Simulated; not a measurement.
CoH₂Si₂:
```xyz
5
Lattice="3.9678 0.0000 0.0000 -1.9839 3.4362 0.0000 0.0000 0.0000 34.0000" Properties=species:S:1:pos:R:3 pbc="T T F"
H      0.0000     2.2908    15.0167
Si     0.0000     2.2908    16.5296
Co     0.0000     0.0000    17.0000
Si     1.9839     1.1454    17.4704
H      1.9839     1.1454    18.9833
```
The run is spin-polarised; directions of the spins, atom by atom: 0 0 ↓ 0 0.
Free-standing layer in the xy plane with vacuum along z and no interaction between images.

In-plane strain on the PBE-relaxed layer, atoms relaxed; PBE in a plane-wave PAW code. Strained cells keep their symmetry and size, so buckling under compression is not allowed; words on stability below refer to the unstrained layer.

```
strain x / y (%)  ΔE (meV/atom)  tension xx (N/m)  tension yy (N/m)  thickness (Å)  work function (eV)
----------------  -------------  ----------------  ----------------  -------------  ------------------
-4 / -4                    27.0             -4.03             -4.03           4.14                4.58
-2 / -2                     7.4             -2.19             -2.19           4.04                4.53
-1 / 0                      0.7             -0.82             -0.23           3.99                4.48
0 / 0                       0.0              0.00              0.00           3.97                4.46
1 / 0                       0.7              0.78              0.19           3.95                4.44
2 / 2                       6.2              1.83              1.83           3.90                4.37
4 / 4                      25.3              3.43              3.43           3.84                4.29
```

Space group P-3m1 (H-capped MSi2 (111) trilayer-type). The layer was typed in or built on a layer type; whether it exists free-standing was not checked. The PBE relaxation kept the symmetry of its start; whether a distortion lowers the energy is not shown. The final state is ferromagnetic, chosen from 3 collinear starts compared on coarse meshes (ties went to the first, and starts can fall back to one state), not a proven ground state.

Potentials: the later of the program's two PAW sets.
